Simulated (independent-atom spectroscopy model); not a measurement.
X-ray reflectivity of Nb₂O₅ / SiO₂

Model calculation of the specular X-ray reflectivity by Parratt recursion with Névot-Croce roughness and Henke factors; no beam divergence or background; θ is the grazing angle of incidence, not 2θ. Photon energy 17479.3 eV; layers from the top.

| layer | density (g/cm³) | thickness (nm) | roughness of its top (nm) |
| --- | --- | --- | --- |
| Nb₂O₅ | 4.29 | 3.83 | 0.86 |
| SiO₂ | 2.2 | substrate | 0.84 |

```tsv
θ (°)	log₁₀ R
0.1	-0.17
0.15	-1.18
0.2	-1.66
0.25	-2.07
0.3	-2.49
0.35	-2.93
0.4	-3.42
0.45	-3.97
0.5	-4.60
0.55	-5.11
0.6	-5.24
0.65	-5.29
0.7	-5.42
0.75	-5.64
0.8	-5.95
0.85	-6.33
0.9	-6.79
0.95	-7.35
1	-8.02
1.05	-8.76
```

The reflectivity stays below one half from 0.15° on. Away from its ends the grid shows no minima deeper than 0.02 in log₁₀ R, and log₁₀ R is -8.8 at 1.05°.
